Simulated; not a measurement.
## A decomposition energy, worked out: In2SbSe3

Level of theory: DFT PBE, scalar-relativistic, plane waves, PAW. Settings: cutoff 420 eV, Γ-centred meshes spaced at most about 0.3 Å⁻¹, and about 0.25 Å⁻¹ or finer for metals (2π included), Gaussian smearing. No spin polarisation.

Formation energies are uncorrected and refer to the elements' standard structures at the same level.

Temperature and zero-point effects are left out. These runs have no spin–orbit coupling, which can matter for Sb. In In2SbSe3 R-3m an odd number of electrons in the primitive cell allows no gap without spin; a larger cell or a magnetic state could open one. The reference form of Se is held partly by dispersion forces, which this level lacks.

A trial structure of In2SbSe3 (reached from: Y2Al3Fe type (R-3m); relaxed: space group R-3m (No. 166), a = 6.082 Å, c = 14.993 Å) has a formation energy of 0.134 eV/atom. At its composition the lowest mixture among the elements and 12 reference phases computed alike (known compounds that weren't computed, and may change it: In9Se14) consists of these:

```json
{"phase": "Sb (solid)", "source": "element", "ΔE_f (eV/atom)": "-0.002"}
{"phase": "In2Se3 (P6_1)", "source": "Materials Project", "ΔE_f (eV/atom)": "-0.531"}
```

The lowest database cell of Sb (-0.002) lies slightly below the reference, hence the non-zero entry.

Task: Write the balanced decomposition and find its energy per atom, per formula unit and per mole of formula units.

Result: Balancing In, Sb and Se gives In2SbSe3 → Sb + In2Se3. The left side holds 6 atoms, and the products take 1/6 (Sb) and 5/6 (In2Se3) of them. The mixture therefore lies at 1/6 × (-0.002) + 5/6 × (-0.531) = -0.443 eV/atom. The reaction energy is -0.443 − (0.134) = -0.577 eV/atom. Times 6 atoms that is -3.462 eV per In2SbSe3, and times 96.485 it is -334 kJ per mole of In2SbSe3. Decomposition is downhill, so the trial structure is unstable against this mixture.
